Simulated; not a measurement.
Input file for the program:

Input:
```yaml
crystal:
  lattice:
    - [4.1987, 0.0, 0.0]
    - [0.0, 4.1987, 0.0]
    - [0.0, 0.0, 4.1987]
  atoms:
    - { symbol: Ag, position: [0.0, 0.5, 0.5] }
    - { symbol: Ag, position: [0.5, 0.5, 0.0] }
    - { symbol: Ag, position: [0.5, 0.0, 0.5] }
    - { symbol: Sc, position: [0.0, 0.0, 0.0] }
kpoints:
  mp_grid: { grid: [8, 8, 8] }
basis: { xc_grid: 2 }
hamiltonian:
  xc: pbe
  pseudopotentials: { kind: paw }
scf:
  occupations: { method: gaussian, width: 0.1 }
relax:
  f_tol: 0.02
  max_steps: 150
  cell: {}
output: { eigenvalues: true }
```

Output (shortened):

```
Pseudopotential: Ag, paw, valence charge 19
Pseudopotential: Sc, paw, valence charge 11
Functional definition: PBE
Crystal: 4 atoms, lattice volume = 74.019 Å³
Basis set: ecut = 420 eV, 1419 PW (Γ), exchange–correlation on 60×60×60 points (8 copies of the dense FFT grid, shifted against one another)
Bands: 41, of which v1, the nominal top of the filled ones, is band 34 counted from 1 (33 counted from 0)
Symmetry: 48 space group operations
Space group: Pm-3m (ITA 221), of the structure as read, at distance tolerance 4.2e-5 Å
k-points: 35 of 512
SCF iter   1: F=—  HF=-24907.842014 eV  |F-HF|=—  |Δ(HF+E_count)|=         —  Δρ=4.33e-3  dr2=3.31e-2  ethr=1.77e-3  ⟨swp⟩=4.5  Hψ=4304  notcnv=0
preconditioner: auto → Kerker (q_TF=auto, 2.690 Å⁻¹)
SCF iter   2: F=—  HF=-24907.837342 eV  |F-HF|=—  |Δ(HF+E_count)|=   4.67e-3  Δρ=1.91e-3  dr2=6.23e-3  ethr=4.87e-5  ⟨swp⟩=2.0  Hψ=1879  notcnv=0  defer=11
SCF iter   3: F=—  HF=-24907.836085 eV  |F-HF|=—  |Δ(HF+E_count)|=   1.26e-3  Δρ=7.52e-4  dr2=6.88e-4  ethr=9.16e-6  ⟨swp⟩=2.0  Hψ=1511  notcnv=0  defer=11
SCF iter   4: F=—  HF=-24907.835976 eV  |F-HF|=—  |Δ(HF+E_count)|=   1.09e-4  Δρ=2.30e-4  dr2=4.90e-5  ethr=1.01e-6  ⟨swp⟩=2.1  Hψ=1812  notcnv=0  defer=11
SCF iter   5: F=—  HF=-24907.835976 eV  |F-HF|=—  |Δ(HF+E_count)|=   3.34e-7  Δρ=8.93e-5  dr2=8.34e-6  ethr=7.20e-8  ⟨swp⟩=2.0  Hψ=2019  notcnv=0  defer=11
SCF iter   6: F=—  HF=-24907.835975 eV  |F-HF|=—  |Δ(HF+E_count)|=   6.07e-7  Δρ=2.30e-5  dr2=4.76e-7  ethr=1.23e-8  ⟨swp⟩=2.0  Hψ=2005  notcnv=0  defer=11
SCF iter   7: F=-24907.835975 eV  HF=-24907.835975 eV  |F-HF|=1.24e-8  |Δ(HF+E_count)|=   1.39e-8  Δρ=6.39e-6  dr2=4.24e-8  ethr=1.47e-10  ⟨swp⟩=7.5  Hψ=5222  notcnv=0
SCF 1 converged in 7 iterations: F = -24907.835975 eV  dr2 = 4.24e-8
relax step   1: F+E_penalty+E_count = -24907.83597531 eV  Δ(F+E_penalty+E_count) = +0.000e0 eV  max|allowed force component| = 0.0 eV/Å  Δτ_max = 0.0000 Å  P = +2.840 GPa  Ω = 74.019 Å³  (7 SCF iters, dr2 threshold 1.00e-7 eV, accepted)
Crystal: 4 atoms, lattice volume = 78.871 Å³
Basis set: ecut = 420 eV, 1551 PW (Γ), exchange–correlation on 60×60×60 points (8 copies of the dense FFT grid, shifted against one another)
iter 1 solved again at ethr=2.72e-4 eV; its pass at ethr=3.10e-3 eV (dr2=1.85e-1 eV) is discarded
SCF iter   1: F=—  HF=-24907.876751 eV  |F-HF|=—  |Δ(HF+E_count)|=         —  Δρ=1.12e-2  dr2=1.88e-1  ethr=2.72e-4  ⟨swp⟩=1.0  Hψ=5870  notcnv=0
preconditioner: auto → Kerker (q_TF=auto, 2.662 Å⁻¹)
SCF iter   2: F=—  HF=-24907.840707 eV  |F-HF|=—  |Δ(HF+E_count)|=   3.60e-2  Δρ=3.54e-3  dr2=1.68e-2  ethr=2.72e-4  ⟨swp⟩=2.0  Hψ=2266  notcnv=0
SCF iter   3: F=—  HF=-24907.837431 eV  |F-HF|=—  |Δ(HF+E_count)|=   3.28e-3  Δρ=1.95e-3  dr2=4.18e-3  ethr=2.48e-5  ⟨swp⟩=1.1  Hψ=1607  notcnv=0
SCF iter   4: F=—  HF=-24907.836472 eV  |F-HF|=—  |Δ(HF+E_count)|=   9.59e-4  Δρ=4.08e-4  dr2=1.81e-4  ethr=6.15e-6  ⟨swp⟩=2.0  Hψ=2180  notcnv=0
SCF iter   5: F=—  HF=-24907.836428 eV  |F-HF|=—  |Δ(HF+E_count)|=   4.42e-5  Δρ=1.72e-4  dr2=3.70e-5  ethr=2.66e-7  ⟨swp⟩=2.1  Hψ=2201  notcnv=0
SCF iter   6: F=—  HF=-24907.836420 eV  |F-HF|=—  |Δ(HF+E_count)|=   7.63e-6  Δρ=5.97e-5  dr2=4.69e-6  ethr=5.44e-8  ⟨swp⟩=2.0  Hψ=2148  notcnv=0
SCF iter   7: F=—  HF=-24907.836420 eV  |F-HF|=—  |Δ(HF+E_count)|=   6.50e-7  Δρ=2.22e-5  dr2=5.64e-7  ethr=6.90e-9  ⟨swp⟩=2.0  Hψ=2042  notcnv=0
SCF iter   8: F=-24907.836420 eV  HF=-24907.836420 eV  |F-HF|=4.15e-9  |Δ(HF+E_count)|=   4.62e-8  Δρ=4.16e-6  dr2=1.73e-8  ethr=5.88e-10  ⟨swp⟩=5.7  Hψ=4881  notcnv=0
SCF 2 converged in 8 iterations: F = -24907.836420 eV  dr2 = 1.73e-8
relax step   2: F+E_penalty+E_count = -24907.83641964 eV  Δ(F+E_penalty+E_count) = -4.443e-4 eV  max|allowed force component| = 0.0 eV/Å  Δτ_max = 0.0000 Å  P = -2.366 GPa  Ω = 78.871 Å³  energy of the carried Pulay correction = -1.581e-3 eV  (8 SCF iters, …
Crystal: 4 atoms, lattice volume = 76.589 Å³
Basis set: ecut = 420 eV, 1503 PW (Γ), exchange–correlation on 60×60×60 points (8 copies of the dense FFT grid, shifted against one another)
iter 1 solved again at ethr=5.95e-5 eV; its pass at ethr=3.10e-3 eV (dr2=4.05e-2 eV) is discarded
SCF iter   1: F=—  HF=-24907.863693 eV  |F-HF|=—  |Δ(HF+E_count)|=         —  Δρ=5.25e-3  dr2=3.92e-2  ethr=5.95e-5  ⟨swp⟩=1.0  Hψ=5814  notcnv=0
preconditioner: auto → Kerker (q_TF=auto, 2.675 Å⁻¹)
SCF iter   2: F=—  HF=-24907.856431 eV  |F-HF|=—  |Δ(HF+E_count)|=   7.26e-3  Δρ=1.58e-3  dr2=2.76e-3  ethr=5.76e-5  ⟨swp⟩=2.0  Hψ=2157  notcnv=0
SCF iter   3: F=—  HF=-24907.855896 eV  |F-HF|=—  |Δ(HF+E_count)|=   5.35e-4  Δρ=8.84e-4  dr2=8.19e-4  ethr=4.06e-6  ⟨swp⟩=1.1  Hψ=1439  notcnv=0
SCF iter   4: F=—  HF=-24907.855712 eV  |F-HF|=—  |Δ(HF+E_count)|=   1.84e-4  Δρ=1.82e-4  dr2=3.22e-5  ethr=1.20e-6  ⟨swp⟩=2.4  Hψ=2117  notcnv=0
SCF iter   5: F=—  HF=-24907.855701 eV  |F-HF|=—  |Δ(HF+E_count)|=   1.12e-5  Δρ=8.22e-5  dr2=7.12e-6  ethr=4.74e-8  ⟨swp⟩=2.0  Hψ=2059  notcnv=0
SCF iter   6: F=—  HF=-24907.855699 eV  |F-HF|=—  |Δ(HF+E_count)|=   1.33e-6  Δρ=2.29e-5  dr2=7.04e-7  ethr=1.05e-8  ⟨swp⟩=2.1  Hψ=2080  notcnv=0
SCF iter   7: F=-24907.855699 eV  HF=-24907.855699 eV  |F-HF|=6.24e-8  |Δ(HF+E_count)|=   1.10e-7  Δρ=9.72e-6  dr2=1.00e-7  ethr=5.88e-10  ⟨swp⟩=5.0  Hψ=5333  notcnv=0
SCF 3 converged in 7 iterations: F = -24907.855699 eV  dr2 = 1.00e-7
relax step   3: F+E_penalty+E_count = -24907.85569902 eV  Δ(F+E_penalty+E_count) = -1.928e-2 eV  max|allowed force component| = 0.0 eV/Å  Δτ_max = 0.0000 Å  P = -0.171 GPa  Ω = 76.589 Å³  energy of the carried Pulay correction = -8.500e-4 eV  (7 SCF iters, …
Crystal: 4 atoms, lattice volume = 76.418 Å³
iter 1 solved again at ethr=2.68e-7 eV; its pass at ethr=3.10e-3 eV (dr2=1.82e-4 eV) is discarded
SCF iter   1: F=—  HF=-24907.855884 eV  |F-HF|=—  |Δ(HF+E_count)|=         —  Δρ=3.98e-4  dr2=2.27e-4  ethr=2.68e-7  ⟨swp⟩=2.1  Hψ=5475  notcnv=0
preconditioner: auto → Kerker (q_TF=auto, 2.676 Å⁻¹)
SCF iter   2: F=—  HF=-24907.855850 eV  |F-HF|=—  |Δ(HF+E_count)|=   3.48e-5  Δρ=1.23e-4  dr2=1.76e-5  ethr=2.68e-7  ⟨swp⟩=2.2  Hψ=2063  notcnv=0
SCF iter   3: F=—  HF=-24907.855842 eV  |F-HF|=—  |Δ(HF+E_count)|=   7.53e-6  Δρ=6.72e-5  dr2=4.99e-6  ethr=2.59e-8  ⟨swp⟩=1.1  Hψ=1441  notcnv=0
SCF iter   4: F=—  HF=-24907.855841 eV  |F-HF|=—  |Δ(HF+E_count)|=   1.15e-6  Δρ=1.53e-5  dr2=2.33e-7  ethr=7.34e-9  ⟨swp⟩=2.1  Hψ=2079  notcnv=0
SCF iter   5: F=-24907.855841 eV  HF=-24907.855841 eV  |F-HF|=3.65e-8  |Δ(HF+E_count)|=   5.52e-8  Δρ=7.10e-6  dr2=5.19e-8  ethr=1.07e-10  ⟨swp⟩=4.0  Hψ=4589  notcnv=0
SCF 4 converged in 5 iterations: F = -24907.855841 eV  dr2 = 5.19e-8
relax step   4: F+E_penalty+E_count = -24907.85584086 eV  Δ(F+E_penalty+E_count) = -1.418e-4 eV  max|allowed force component| = 0.0 eV/Å  Δτ_max = 0.0000 Å  P = +0.011 GPa  Ω = 76.418 Å³  energy of the carried Pulay correction = -7.941e-4 eV  (5 SCF iters, …
Crystal: 4 atoms, lattice volume = 76.418 Å³
iter 1 solved again at ethr=4.72e-9 eV; its pass at ethr=3.10e-3 eV (dr2=3.21e-6 eV) is discarded
SCF iter   1: F=—  HF=-24907.856554 eV  |F-HF|=—  |Δ(HF+E_count)|=         —  Δρ=8.40e-5  dr2=1.01e-6  ethr=4.72e-9  ⟨swp⟩=3.2  Hψ=8159  notcnv=0
preconditioner: auto → Kerker (q_TF=auto, 2.676 Å⁻¹)
SCF iter   2: F=—  HF=-24907.856558 eV  |F-HF|=—  |Δ(HF+E_count)|=   3.28e-6  Δρ=4.05e-5  dr2=2.17e-7  ethr=1.48e-9  ⟨swp⟩=3.0  Hψ=3084  notcnv=0
SCF iter   3: F=—  HF=-24907.856558 eV  |F-HF|=—  |Δ(HF+E_count)|=   6.57e-7  Δρ=1.25e-5  dr2=2.89e-8  ethr=3.19e-10  ⟨swp⟩=2.1  Hψ=2561  notcnv=0
SCF iter   4: F=—  HF=-24907.856558 eV  |F-HF|=—  |Δ(HF+E_count)|=   4.98e-8  Δρ=1.22e-6  dr2=2.15e-9  ethr=4.25e-11  ⟨swp⟩=2.1  Hψ=2100  notcnv=0
SCF iter   5: F=—  HF=-24907.856558 eV  |F-HF|=—  |Δ(HF+E_count)|=  1.42e-10  Δρ=6.24e-7  dr2=8.67e-10  ethr=3.17e-12  ⟨swp⟩=1.5  Hψ=1462  notcnv=0
SCF iter   6: F=—  HF=-24907.856558 eV  |F-HF|=—  |Δ(HF+E_count)|=  1.89e-10  Δρ=2.42e-7  dr2=4.90e-11  ethr=1.28e-12  ⟨swp⟩=2.1  Hψ=2052  notcnv=0
SCF iter   7: F=-24907.856558 eV  HF=-24907.856558 eV  |F-HF|=3.64e-12  |Δ(HF+E_count)|=  3.64e-12  Δρ=2.31e-8  dr2=3.72e-13  ethr=1.00e-12  ⟨swp⟩=4.0  Hψ=4406  notcnv=0
SCF 5 converged in 7 iterations: F = -24907.856558 eV  dr2 = 3.72e-13
relax step   5: F+E_penalty+E_count = -24907.85655834 eV  Δ(F+E_penalty+E_count) = -7.175e-4 eV  max|allowed force component| = 0.0 eV/Å  Δτ_max = 0.0000 Å  P = +0.003 GPa  Ω = 76.418 Å³  stress off target by 2.98e-3 GPa  SCF on the basis re-selected at this …
basis re-selected at this cell: Δ(F+E_penalty+E_count) = -7.175e-4 eV, ΔP = -0.008 GPa vs the last step
the relaxation is at rest under the 48 symmetry operations that the run kept from its start: a minimum is not shown …
SCF converged after 7 iterations
Free energy (F): -24907.856558 eV
Harris-Foulkes:  -24907.856558 eV  (|F-HF|=3.64e-12)
Internal energy: -24907.840159 eV  (E = F + TS)
E sigma→0 (E₀):  -24907.848359 eV
Entropy (-TS):   -0.016399 eV (-4.100 meV/atom)
Fermi energy:    14.875981 eV
--- Per-component energies (eV) ---
  E_band       = -979.291621
  E_kinetic    = 1840.012415
  E_local      = -8187.167386  (includes V_loc(G=0)·N_el)
  E_nonlocal   = 317.901170
  E_hartree    = 3615.077125
  E_xc         = -659.720875
  E_vxc        = -834.856297  (∫ρ·V_xc dr)
  E_paw        = -12657.934364  (= ΣΔE_a)
  E_vpaw       = -1345.336692  (= ΣTr[D̂ρ^β])
  E_aug_tail   = 0.000934  (compensation charges beyond the density's cutoff)
  E_ewald      = -9176.009179
  E_smearing   = -0.016399  (= −TS)
  E_closure    =  0.000000  (closes the sum)
  Σ components = -24907.856558   (vs F -24907.856558, Δ=0.00e0)
  [band-id]    e_kinetic+e_local+e_nonlocal+2·e_hartree+e_vxc+e_vpaw+e_augmentation_tail = -979.291606   (vs E_band -979.291621, Δ=1.48e-5)
--- Forces (eV/Å), atoms counted from 1 ---
  atom   1  Ag     0.00000000     0.00000000     0.00000000
  atom   2  Ag     0.00000000     0.00000000     0.00000000
  atom   3  Ag     0.00000000     0.00000000     0.00000000
  atom   4  Sc     0.00000000     0.00000000     0.00000000
  max |Σ_I F_I| component: 0.0 eV/Å
--- Stress (GPa, compression-positive) ---
        0.002981       0.000000       0.000000
        0.000000       0.002981       0.000000
        0.000000       0.000000       0.002981
  P = ⅓ Tr σ = 0.0030 GPa (0.030 kbar)
--- Band table (eV; the first three rows and the last of 35) ---
  k-point 0: bands = ["-77.4225", "-77.4130", "-77.4130", "-40.9291", "-40.9291", "-40.9291", "-40.9101", "-40.9101", "-40.9101", "-40.7965", "-40.7965", "-40.7965", "-35.7191", "-14.3069", "-14.3069", "-14.3069", "7.6342", "8.7415", "8.9382", "8.9382", …
  k-point 1: bands = ["-77.4222", "-77.4133", "-77.4130", "-40.9281", "-40.9281", "-40.9279", "-40.9105", "-40.9105", "-40.9102", "-40.7979", "-40.7971", "-40.7971", "-35.7189", "-14.3094", "-14.3071", "-14.3071", "7.7858", "8.8070", "8.9788", "9.0014", …
  k-point 2: bands = ["-77.4213", "-77.4142", "-77.4130", "-40.9254", "-40.9254", "-40.9248", "-40.9116", "-40.9116", "-40.9103", "-40.8015", "-40.7987", "-40.7987", "-35.7184", "-14.3153", "-14.3074", "-14.3074", "8.2166", "8.9836", "9.0895", "9.0973", …
  k-point 34: bands = ["-77.4162", "-77.4162", "-77.4162", "-40.9443", "-40.9443", "-40.9443", "-40.8858", "-40.8858", "-40.8858", "-40.8644", "-40.7778", "-40.7778", "-35.7176", "-14.3173", "-14.3173", "-14.3173", "8.7490", "8.9458", "8.9458", "8.9458", …
--- Relaxed structure (4 steps of the walk, 4 accepted, 1 SCFs on fresh bases) ---
  F+E_penalty+E_count = -24907.85655834 eV   max|allowed force component| = 0.0 eV/Å   (the final SCF, on the basis selected at the relaxed cell)
  cell:  # Å, volume = 76.4176 Å³
    - [4.243567670781846, 0.0, 0.0]
    - [0.0, 4.243567670781846, 0.0]
    - [0.0, 0.0, 4.243567670781846]
  atoms:
    - { symbol: Ag, position: [0.0, 0.5, 0.5] }
    - { symbol: Ag, position: [0.5, 0.5, 0.0] }
    - { symbol: Ag, position: [0.5, 0.0, 0.5] }
    - { symbol: Sc, position: [0.0, 0.0, 0.0] }
```

Cost: about 26 core-seconds (a rough figure) on shared cores.

The start of the workflow was typed in or built on a structure type; neither database checked (COD, Materials Project) lists it. Its standing as an ambient phase is unchecked. Symmetry was held in the PBE relaxation; whether a distortion lowers the energy is not shown. No spin polarisation was allowed. Spin–orbit coupling is left out wherever it is not named.

Potentials: the later of the program's two PAW sets.

The program is a plane-wave DFT code.
